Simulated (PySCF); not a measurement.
## CF2I⁺ cation (charge +1, run as a closed-shell singlet; atoms connected as in F[C](F)I): values from several kinds of calculation

```csv
quantity,value,level,conditions
highest occupied level,-16.03 eV,"CAM-B3LYP/def2-TZVPD, PySCF",[1]
highest occupied level,-13.49 eV,"PBE/def2-TZVPD, PySCF",[2]
highest occupied level,-13.80 eV,"r2SCAN/def2-TZVPD, PySCF",[2]
mean static polarisability,40.9 bohr³,"CAM-B3LYP/def2-TZVPD, PySCF",[1]
mean static polarisability,41.8 bohr³,"PBE/def2-TZVPD, PySCF",[2]
mean static polarisability,40.6 bohr³,"r2SCAN/def2-TZVPD, PySCF",[2]
orbital gap,7.52 eV,"CAM-B3LYP/def2-TZVPD, PySCF",[1]
orbital gap,3.01 eV,"PBE/def2-TZVPD, PySCF",[2]
orbital gap,3.44 eV,"r2SCAN/def2-TZVPD, PySCF",[2]
```

[1] gas phase, geometry B3LYP-D3(BJ)/def2-SVP. [2] gas phase, geometry PBE0-D3(BJ)/def2-SVP.

Read each number with its level of theory.
